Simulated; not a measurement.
ZnO (rock salt) was relaxed and computed twice (plane waves, PAW), once with HSE06 and once with PBE.

```csv
,run 1,run 2
cell,"a = b = c = 4.3298 Å, α = β = γ = 90.00°","a = 4.274 Å, b = 4.274 Å, c = 4.274 Å, α = 90.00°, β = 90.00°, γ = 90.00°"
gap (eV),0.75,2.71
B₀ by P(V) fit (GPa),165,188
```

Q: Which run used which functional?

A: Run 1 is PBE, run 2 is HSE06.

Not the usual ambient phase: ZnO, rock salt. All cells were relaxed under the symmetry of their starts (and spin orders); stability against distortions was not tested throughout.

Potentials: the later of the program's two PAW sets.

The program is a plane-wave DFT code.
